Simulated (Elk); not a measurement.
An Elk run on DyAu with settings drawn from a wide range, so not all are converged; totals and levels move with the basis, and no second program has checked them. All numbers below come from DFT, LDA (Perdew-Zunger), all-electron APW+lo, Dirac cores, scalar-relativistic bands with second-variational spin-orbit coupling in Elk 11.2.3 with local patches. Elk's input is in atomic units.

Command: `OMP_NUM_THREADS=1 elk` The run took 0.02 s on 1 thread of Arm Neoverse V2 (shared host), peak memory 0.04 GiB.

```
tasks
  0
  110
  115
  15
  10
  21

xctype
  2

rgkmax
  7.5

gmaxvr
  10

lmaxapw
  7

lmaxo
  6

lmaxi
  3

nrmtscf
  2.5

nempty
  8

epspot
  1e-06

epsengy
  0.0001

maxscl
  100

swidth
  0.0005

stype
  3

lradstp
  4

mixtype
  3

hmaxvr
  6

reducebf
  0.5

spinpol
  .true.

cmagz
  .true.

tforce
  .true.

spinorb
  .true.

sppath
  './'

avec
  6.74846273880 0.00000000000 0.00000000000
  0.00000000000 6.74846273880 0.00000000000
  0.00000000000 0.00000000000 6.74846273880

atoms
  2
  'Dy.in'
  1
  0.500000000000 0.500000000000 0.500000000000   0.000 0.000 -0.200
  'Au.in'
  1
  0.000000000000 0.000000000000 0.000000000000   0.000 0.000 0.000

ngridk
  5 5 5

wplot
  120 100 1
  -0.55 0.3

plot1d
  8 30
  0.0000000000 0.0000000000 0.0000000000
  0.0000000000 0.5000000000 0.0000000000
  0.5000000000 0.5000000000 0.0000000000
  0.0000000000 0.0000000000 0.0000000000
  0.5000000000 0.5000000000 0.5000000000
  0.0000000000 0.5000000000 0.0000000000
  0.5000000000 0.5000000000 0.5000000000
  0.5000000000 0.5000000000 0.0000000000
```

Muffin-tin radii in the species files: Au 2.70, Dy 2.70 bohr.

The cell is the one relaxed in the Materials Project (mp-11240), not relaxed further here; entries there can be hypothetical.

Question: What does the run give?

Answer: It refused before any iteration.
```
Error(init0): requested spin-polarised run with spin-unpolarised
 exchange-correlation functional
```
